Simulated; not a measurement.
## Settings compared: LuBrO

The input file (plane waves):

```yaml
crystal:
  lattice:
    - [3.74730113, 0.0, 0.0]
    - [0.0, 3.74730113, 0.0]
    - [0.0, 0.0, 8.31561219]
  atoms:
    - { symbol: Lu, position: [0.75, 0.75, 0.36724] }
    - { symbol: Lu, position: [0.25, 0.25, 0.63276] }
    - { symbol: Br, position: [0.25, 0.25, 0.1718] }
    - { symbol: Br, position: [0.75, 0.75, 0.8282] }
    - { symbol: O, position: [0.75, 0.25, 0.5] }
    - { symbol: O, position: [0.25, 0.75, 0.5] }
  symmetry: { tolerance: 0.0003 }
kpoints:
  mp_grid: { grid: [5, 5, 2], shift: [0, 0, 0] }
magnetization:
  spin_polarized: false
scf:
  occupations: { method: methfessel_paxton, width: 0.1604 }
hamiltonian:
  pseudopotentials: { kind: paw }
  xc: r2scan
basis:
  ecutwfc: 500
output:
  forces: true
  stress: true
  eigenvalues: true
  write_density: true
  write_potential: true
  elf: true
  volumetric_format: npy
```

Launch command:

```bash
dft run input.yaml --threads 1 --pin off --max-ram 2560MiB --backend cpu --events-out ev --progress --plain --runs-dir out
```

Origin of the cell: a database entry, scaled a little.

Output of this run (shortened):

```
Pseudopotentials: kind: paw
Pseudopotential: Lu, paw, valence charge 25, recommended cutoff 500 eV (meta_gga), Lu.paw
Pseudopotential: Br, paw, valence charge 7, recommended cutoff 500 eV (meta_gga), Br.paw
Pseudopotential: O, paw, valence charge 6, recommended cutoff 500 eV (meta_gga), O.paw
Functional definition: r2SCAN
  exchange = r2scan_x(k0 = k0, k1 = k1, a1 = a1)
  correlation = r2scan_c
Crystal: 6 atoms, lattice volume = 116.770 Å³
Basis set: ecut = 500 eV, 2959 PW (Γ), exchange–correlation on 120×120×256 points (64 copies of the dense FFT grid, shifted against one another)
Bands: 46, of which v1, the nominal top of the filled ones, is band 38 counted from 1 (37 counted from 0)
Symmetry: 16 space group operations
[… 11 lines left out …]
Initial density: superposition of atomic densities (neutral atoms: chi_scale 0, normalization atom), corrected by the library's trained network
Functional: x = r2scan, c = r2scan; τ floored in thin density (d = 2e-4 eV/Å³)
SCF iter   1: F=—  HF=-36223.872682 eV  Δρ=8.09e-3  dr2=5.76e-2  dr2_τ=1.93e-1
SCF iter   2: F=—  HF=-36223.965625 eV  S|Δr|=    0.00e0  Δρ=5.67e-3  dr2=2.69e-2  dr2_τ=6.15e-3  defer=32
SCF iter   3: F=—  HF=-36223.947346 eV  S|Δr|=    0.00e0  Δρ=3.24e-3  dr2=8.32e-3  dr2_τ=6.99e-4  defer=32
SCF iter   4: F=—  HF=-36223.947373 eV  S|Δr|=    0.00e0  Δρ=5.71e-4  dr2=3.04e-4  dr2_τ=3.97e-5  defer=32
SCF iter   5: F=—  HF=-36223.947414 eV  S|Δr|=    0.00e0  Δρ=1.53e-4  dr2=3.36e-5  dr2_τ=1.60e-6  defer=32
SCF iter   6: F=—  HF=-36223.947419 eV  S|Δr|=    0.00e0  Δρ=9.83e-5  dr2=1.20e-5  dr2_τ=9.69e-7  defer=32
SCF iter   7: F=—  HF=-36223.947417 eV  S|Δr|=    0.00e0  Δρ=1.66e-5  dr2=2.36e-7  dr2_τ=4.66e-8  defer=32
SCF iter   8: F=-36223.947417 eV  HF=-36223.947417 eV  S|Δr|=    0.00e0  Δρ=4.50e-6  dr2=2.91e-8  dr2_τ=2.06e-9
SCF 1 converged in 8 iterations: F = -36223.947417 eV  dr2 = 2.91e-8
SCF converged after 8 iterations
Stability not checked: this state was not tested for a lower state beside it, because cold or Methfessel-Paxton smearing, or corrected tetrahedra, fill the levels in a way that the test cannot read (fill_not_monotonic; […]
Free energy (F): -36223.947417 eV
Harris-Foulkes:  -36223.947417 eV  (|F-HF|=8.29e-9)
Internal energy: -36223.947417 eV  (E = F + TS)
E sigma→0 (E₀):  -36223.947417 eV
Fermi energy:    10.389543 eV
--- Per-component energies (eV) ---
  E_band       = -155.498691
  E_kinetic    = 1465.795431
  E_local      = -21420.346170  (includes V_loc(G=0)·N_el)
  E_nonlocal   = 1376.449726
  E_hartree    = 9383.045922
  E_xc         = -1082.681273
  E_vxc        = -1031.356718  (∫ρ·V_xc dr)
  E_paw        = -19627.775688  (= ΣΔE_a)
  E_vpaw       = 631.162606  (= ΣTr[D̂ρ^β])
  E_aug_tail   = 0.002050  (compensation charges beyond the density's cutoff)
  E_vtau       = 56.695487  (kinetic-family band-sum trace: ∫τ·v_τ [+ j·A + Jᵃ·Aᵃ] dr)
  E_ewald      = -6319.412192
  E_core_change = 0.974777  (= ΣΔE_core)
  E_smearing   = 0.000000  (= −TS)
  Σ components = -36223.947417   (vs F -36223.947417, Δ=0.00e0)
--- Forces (eV/Å), atoms counted from 1 ---
  atom   1  Lu     0.000000    -0.000000    -0.024360
  atom   2  Lu     0.000000    -0.000000     0.024360
  atom   3  Br    -0.000000     0.000000    -0.051039
  atom   4  Br     0.000000     0.000000     0.051039
  atom   5  O     -0.000000     0.000000    -0.000000
  atom   6  O      0.000000     0.000000     0.000000
  max |Σ_I F_I| component: 5.55e-17 eV/Å
--- Stress (GPa, compression-positive) ---
        1.098756       0.000000       0.000000
        0.000000       1.098756      -0.000000
        0.000000      -0.000000       1.375586
  P = ⅓ Tr σ = 1.1910 GPa (11.910 kbar)
```

The same input was run again with these changes:

1. `hamiltonian.xc` r2scan → lda
2. `scf.eigensolver.kind` default → davidson; `basis.precision` default → f64; `scf.mixing.algorithm` default → broyden; `scf.mixing.beta` default → 0.3; `scf.convergence.dr2_threshold` default → 1.0e-05
3. `accuracy` default → high
4. `scf.initial_density.chi_scale` default → 0.0

| run | end | SCF iterations | P (GPa) | max force component (eV/Å) | moment (μB) | ΔE(σ→0) (meV/atom) |
| --- | --- | --- | --- | --- | --- | --- |
| base | converged | 8 | 1.19 | 0.051 | – | 0 |
| 1 | converged | 8 | -4.02 | 0.381 | – | – |
| 2 | converged | 8 | 1.19 | 0.052 | – | 0.00 |
| 3 | converged | 11 | 1.19 | 0.051 | – | 0.00 |
| 4 | converged | 10 | 1.19 | 0.051 | – | 0.00 |

Energies are compared only where functional, datasets, charge and starting cell are the same.

Caveats of the base run: no spin-orbit coupling, though heavy elements are present; wide smearing.

Run 2: the SCF threshold is loose for forces.

The base run took 6.3 s on 1 thread of Intel(R) Xeon(R) 6975P-C (Granite Rapids), on a shared host, peak memory 0.68 GiB, from the program's own first density.
